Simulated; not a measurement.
Input and command of a calculation (plane waves; scalar-relativistic PAW potentials unless the input names others):

```yaml
crystal:
  lattice:
    - [4.8524254661, 0.0, 0.0]
    - [0.0, 4.8524254661, 0.0]
    - [0.0, 0.0, 4.8524254661]
  atoms:
    - { symbol: Zr, position: [0.25, 0.25, 0.75] }
    - { symbol: Zr, position: [0.75, 0.25, 0.25] }
    - { symbol: Zr, position: [0.25, 0.75, 0.25] }
    - { symbol: Zr, position: [0.75, 0.75, 0.75] }
    - { symbol: O, position: [0.0, 0.0, 0.0] }
    - { symbol: O, position: [0.5, 0.5, 0.5] }
basis:
  ecutwfc: 420
kpoints:
  mp_grid: { grid: [8, 8, 8] }
hamiltonian:
  xc: pbe
scf:
  occupations: { method: gaussian, width: 0.1 }
  convergence: { dr2_threshold: 1.0e-09 }
output:
  forces: true
  eigenvalues: true
  stress: true
```

```bash
dft run input.yaml --threads 2 --pin off --max-ram 5120MiB --backend cpu --events-out ev --progress --plain --runs-dir out
```

Abridged log:
```
Warning: output.stress: scf.convergence.dr2_threshold = 1e-9 eV is looser than the 6e-10 eV advised for a printed stress (1e-10 eV for each atom of the cell: 6). ...
Pseudopotentials: kind: paw
Pseudopotential: Zr, paw, valence charge 12, recommended cutoff 420 eV (normal)
Pseudopotential: O, paw, valence charge 6, recommended cutoff 420 eV (normal)
Functional definition: PBE
Crystal: 6 atoms, lattice volume = 114.255 Å³
Basis set: ecut = 420 eV, 2205 PW (Γ), exchange–correlation on 72×72×72 points (8 copies of the dense FFT grid, shifted against one another)
Bands: 36, of which v1, the nominal top of the filled ones, is band 30 counted from 1 (29 counted from 0)
Symmetry: 48 space group operations
Space group: Pn-3m (ITA 224), of the structure as read, at distance tolerance 4.9e-5 Å
k-points: 35 of 512
Initial density: superposition of atomic densities (neutral atoms: chi_scale 0, normalization atom), corrected by the library's trained network
Initial wavefunctions: pseudopotential atomic-orbital guess
Functional: x = pbe(κ = 0.804, μ = 0.21951497), c = pbe(β = 0.06672455)
SCF iter   1: F=—  HF=-17874.812702 eV  |F-HF|=—  |Δ(HF+E_count)|=         —  Δρ=7.14e-3  dr2=6.67e-2  ethr=1.77e-3  ⟨swp⟩=4.2  Hψ=4783  notcnv=0
SCF iter   2: F=—  HF=-17874.799934 eV  |F-HF|=—  |Δ(HF+E_count)|=   1.28e-2  Δρ=2.58e-3  dr2=6.43e-3  ethr=1.11e-4  ⟨swp⟩=2.0  Hψ=1938  notcnv=0
SCF iter   3: F=—  HF=-17874.799715 eV  |F-HF|=—  |Δ(HF+E_count)|=   2.19e-4  Δρ=1.45e-3  dr2=3.08e-3  ethr=1.07e-5  ⟨swp⟩=1.7  Hψ=1529  notcnv=0
SCF iter   4: F=—  HF=-17874.799411 eV  |F-HF|=—  |Δ(HF+E_count)|=   3.05e-4  Δρ=2.41e-4  dr2=3.85e-5  ethr=5.13e-6  ⟨swp⟩=2.0  Hψ=1664  notcnv=0
SCF iter   5: F=—  HF=-17874.799399 eV  |F-HF|=—  |Δ(HF+E_count)|=   1.15e-5  Δρ=6.04e-5  dr2=2.78e-6  ethr=6.41e-8  ⟨swp⟩=2.0  Hψ=2135  notcnv=0
SCF iter   6: F=—  HF=-17874.799401 eV  |F-HF|=—  |Δ(HF+E_count)|=   1.46e-6  Δρ=1.11e-5  dr2=1.20e-7  ethr=4.63e-9  ⟨swp⟩=2.0  Hψ=1738  notcnv=0
SCF iter   7: F=—  HF=-17874.799401 eV  |F-HF|=—  |Δ(HF+E_count)|=   3.08e-8  Δρ=2.24e-6  dr2=4.43e-9  ethr=1.99e-10  ⟨swp⟩=2.4  Hψ=1805  notcnv=0
SCF iter   8: F=-17874.799401 eV  HF=-17874.799401 eV  |F-HF|=3.24e-10  |Δ(HF+E_count)|=  5.75e-10  Δρ=7.11e-7  dr2=5.43e-10  ethr=1.67e-12  ⟨swp⟩=5.6  Hψ=4759  notcnv=0
SCF 1 converged in 8 iterations: F = -17874.799401 eV  dr2 = 5.43e-10
SCF converged after 8 iterations
Free energy (F): -17874.799401 eV
Harris-Foulkes:  -17874.799401 eV  (|F-HF|=3.24e-10)
Internal energy: -17874.750770 eV  (E = F + TS)
E sigma→0 (E₀):  -17874.775086 eV
Entropy (-TS):   -0.048630 eV (-8.105 meV/atom)
Fermi energy:    12.590776 eV
--- Forces (eV/Å), atoms counted from 1 ---
  atom   1  Zr     0.00000000     0.00000000     0.00000000
  atom   2  Zr     0.00000000     0.00000000     0.00000000
  atom   3  Zr     0.00000000     0.00000000     0.00000000
  atom   4  Zr     0.00000000     0.00000000     0.00000000
  atom   5  O      0.00000000     0.00000000     0.00000000
  atom   6  O      0.00000000     0.00000000     0.00000000
--- Stress (GPa, compression-positive) ---
       -0.001461       0.000000       0.000000
        0.000000      -0.001461       0.000000
        0.000000       0.000000      -0.001461
  P = ⅓ Tr σ = -0.0015 GPa (-0.015 kbar)
```

Apart from outputs, empty bands and the relaxation, which only the reference makes, the input differs from a reference run on usual settings in scf.convergence.dr2_threshold: not typed → 1e-09. The reference, at the same geometry, ended its own course with pressure 0.00 GPa, largest force 0.000 eV/Å, no gap on the mesh. This run converged in 8 SCF iterations with an energy at zero smearing within 0.01 meV/atom of the reference's, pressure 0.00 GPa, largest force 0.000 eV/Å, no gap on the mesh.

It took 2.2 s on 2 threads of INTEL(R) XEON(R) PLATINUM 8581C CPU @ 2.30GHz (Emerald Rapids) (shared host), peak memory 0.48 GiB.